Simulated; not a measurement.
According to PBEsol (plane waves, PAW), Nb2O5 in the monoclinic phase (C2/c; Nb on 8f, O on 8f, O on 4e, O on 8f) relaxes to a = 12.786 Å, b = 4.887 Å, c = 5.553 Å, β = 104.4°. O on 4e has 2 nearest neighbours from 1.91 Å (bent). Against the elements it lies at -2.65 eV/atom, with no fitted shifts.

It is gapped at this level: 2.60 eV (indirect). HSE06 on the same cell gives 4.04 eV. Gap from PBEsol with spin–orbit coupling: 2.60 eV. The electron mass is 0.58, 2.3, 3.0 mₑ (principal values). The hole mass is 1.9, 4.6, 5.1 mₑ (principal values).

An equation-of-state fit gives a bulk modulus of 105 GPa.

The first step of the workflow began from a Materials Project structure, measured or hypothetical; the Crystallography Open Database files this formula in space group No. 15, but the cells were not matched. Its standing as an ambient phase is unchecked. Symmetry was held in the PBEsol relaxation; its stability against distortions is not shown here. The run is not spin-polarised. The references are the lowest solids computed at this level, not always the standard phases (solids in place of the gases). Scalar-relativistic: spin–orbit coupling is off unless named, which matters more the heavier the elements.

Potentials: the earlier of the program's two PAW sets. The files were generated under PBE; for other functionals the program regenerates the frozen cores, and for LDA and PBEsol the local potential too.
